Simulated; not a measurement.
CaWN3 (space group C2/m)

```
CaWN3
1.0
    7.17111    -1.78465     0.00000
    7.17111     1.78465     0.00000
   -1.60738     0.00000     5.43896
Ca W N
2 2 6
Direct
  0.41097   0.41097   0.71188
  0.58903   0.58903   0.28812
  0.84312   0.84312   0.12572
  0.15688   0.15688   0.87428
  0.87188   0.87188   0.45086
  0.12812   0.12812   0.54914
  0.03497   0.03497   0.94752
  0.96503   0.96503   0.05248
  0.69209   0.69209   0.02442
  0.30791   0.30791   0.97558
```

The slice is a (100) plane (indices of the conventional cell) through the point (0.692, 0.692, 0.024) (fractional), spanned by u = [1 -1 0] and v = [001] in vectors of this cell: u (3.57 Å) and v (5.67 Å, at 90° to u). It covers one period; positions are fractions (u, v).

Level of theory: LDA (plane waves to 420 eV, PAW, scalar-relativistic). k mesh 10×10×6. Near the nuclei the fields are pseudised (PAW); where an atom keeps semicore shells as valence, they peak there. CaWN3 is run without spin polarisation. CaWN3 was relaxed with its symmetry unable to fall. Spin-orbit coupling is left out, though W is heavy. This structure of CaWN3 comes from the Materials Project and wasn't matched to a measured cell, so whether it has been observed is unchecked.

Three fields on this plane, each scaled to ten steps between its own extremes (0 low, 9 high; the total valence density on a logarithmic scale, the potential cut 8 eV below its top; x marks points blanked near nuclei; v = 0 in the bottom row):

Map A
```
|xxx995236787632599xx|
|xx89843578887534898x|
|89996336888886336999|
|9997424788x887424799|
|88763247888887423678|
|66532136888886312356|
|44321124677764211234|
|22111112344432111112|
|11111111222221111111|
|00012233333333322100|
|00013456666666543100|
|00124567888887654210|
|00124678899988764210|
|00024678899988764200|
|00024678899988764200|
|00013577888887753100|
|00002467788877642000|
|00001246777776421000|
|00000124566654210000|
|00000012344432100000|
|00000000122210000000|
|00000000000000000000|
|00000000000000000000|
|11100000000000000011|
|44332100000000012334|
|77764311000001134677|
|99886531000001356889|
|99998631100011368999|
|99998741110111478999|
|xx99973111111137999x|
|xxx997311232113799xx|
|xxx996223565322699xx|
```

Map B
```
|xxx876678888876678xx|
|xx87767889998876778x|
|88776678999998766778|
|7766667899x998766667|
|55555678999998765555|
|44444567899987654444|
|33334457788877544333|
|22233445677765443322|
|22223345566655433222|
|11122344555554432211|
|01122344555554432211|
|00112344555554432110|
|00112344555554432110|
|00012344555554432100|
|00012334555554332100|
|00011234445444321100|
|00011223344433221100|
|00001122333332211000|
|00000112222222110000|
|00000011111111100000|
|10000000111110000000|
|11100000000000000011|
|11110000000000000111|
|22211100000000011122|
|33322110000000112233|
|44433221110111223344|
|55544322111112234455|
|76655432222222345566|
|88765543333333455678|
|xx87654444444445678x|
|xxx876555555555678xx|
|xxx876666777666678xx|
```

Map C
```
|xxx000000000000000xx|
|xx00000000000000000x|
|00000000000000000000|
|0000000000x000000000|
|44310000000000000134|
|66530000000000000356|
|77641000000000001467|
|88753000000000003578|
|88765200000000025678|
|88876532000002356788|
|99888765432345678889|
|99998887655567888999|
|99999987765677899999|
|88899998766678999988|
|88889998877788999888|
|77788999888889998877|
|66778999999999998776|
|66677899999999987766|
|55667889999999887665|
|45567789999999877655|
|45566788999998876655|
|55566788899988876655|
|55667778888888777665|
|66667778888888777666|
|67777778877788777777|
|66777777777777777776|
|55667777666667777665|
|00156665544455666510|
|00004543211123454000|
|xx00032000000023000x|
|xxx000000000000000xx|
|xxx000000000000000xx|
```

Problem. Assign the maps to these fields: electron localisation function (ELF); valence electron density; electrostatic potential energy of an electron, from the cell's mean.

Solution. A is the electron localisation function (ELF); B is the valence electron density; C is the electrostatic potential energy of an electron, from the cell's mean.
